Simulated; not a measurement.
ScPt$_{3}$ (I4/mmm), relaxed and computed with several functionals (plane waves, PAW).

| functional | a (Å) | c (Å) | V (Å³/atom) | ΔH_f (eV/atom) |
|---|---|---|---|---|
| r²SCAN | 3.965 | 8.148 | 16.01 | -0.97 |
| PBE | 3.998 | 8.177 | 16.34 | -0.90 |
| PBEsol | 3.943 | 8.062 | 15.67 | -0.91 |

Constructed cells (a structure type filled with these elements, in neither database checked): ScPt3, I4/mmm (Pt on 2b, Pt on 4d, Sc on 2a). All cells were relaxed under the symmetry of their starts (and spin orders); stability against distortions was not tested throughout. Rows with no word on spin ran without spin polarisation. Spin–orbit coupling is left out wherever it is not named.

Potentials: the earlier of the program's two PAW sets. The files were generated under PBE; for other functionals the program regenerates the frozen cores, and for LDA and PBEsol the local potential too.

The program is a plane-wave DFT code.

Formation energies count from the lowest solids of the elements computed at the same level, not from gases.
